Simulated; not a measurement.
hypothetical SiS2 (2H-MoS2 type, space group P6_3/mmc)

```yaml
crystal:
  lattice:
    - [3.17910, 0.00000, 0.00000]
    - [-1.58955, 2.75318, 0.00000]
    - [0.00000, 0.00000, 11.31533]
  atoms:
    - { symbol: Si, position: [0.33333, 0.66667, 0.25000] }
    - { symbol: Si, position: [0.66667, 0.33333, 0.75000] }
    - { symbol: S, position: [0.33333, 0.66667, 0.62154] }
    - { symbol: S, position: [0.66667, 0.33333, 0.12154] }
    - { symbol: S, position: [0.66667, 0.33333, 0.37846] }
    - { symbol: S, position: [0.33333, 0.66667, 0.87846] }
```

The volume is varied about the relaxed value V₀ at fixed cell shape. The atoms relax within the cell's symmetry.

These are PBEsol-D3(BJ) (plane waves to 420 eV, PAW, scalar-relativistic) values and carry that method's errors. k mesh 18×18×5 (Γ-centred), Fermi-Dirac smearing 0.05 eV. The energy includes the smearing's −TS. Compression counts positive. With the shape held, the modulus is that of even scaling; a crystal free to change shape is softer. SiS2 was placed on the 2H-MoS2 prototype; in this space group it isn't among the measured cells at hand, so it is a hypothetical phase, unless it forms under other conditions; the measured ambient cells at hand have space group No. 72. SiS2 was relaxed with its symmetry unable to fall. ΔE is measured from the relaxed starting cell. The last digit holds for this mesh only.

```csv
V (Å³/atom),ΔE (meV/atom)
15.516,15.1
15.714,9.5
15.912,withheld
16.110,2.3
16.308,0.5
16.506,0.0
16.705,0.6
16.903,2.2
17.101,4.8
17.299,8.3
17.497,12.7
```

### Question
Fit a third-order Birch-Murnaghan form (E₀, V₀, B₀, B₀′ free) to the given rows and predict ΔE at V = 15.912.

### Answer
Least squares on the 10 given rows: ΔE = E₀ + (9V₀B₀/16)·y²·[2 + (B₀′ − 4)y], y = (V₀/V)^(2/3) − 1, with V₀ = 16.502 Å³/atom, B₀ = 74.46 GPa (160.2 GPa = 1 eV/Å³; the term in eV is multiplied by 1000), B₀′ = 3.77, E₀ = 0.02 meV/atom; root-mean-square residual 0.03 meV/atom. At 15.912 the fit gives 5.2 meV/atom; the calculation gives 5.2 meV/atom, the same to the digits shown. For the pressure the fit gives 2.9 GPa against the computed 2.9 GPa.

(A scan under strain: stresses follow from slopes of the energy per volume, elastic moduli from its curvatures.)
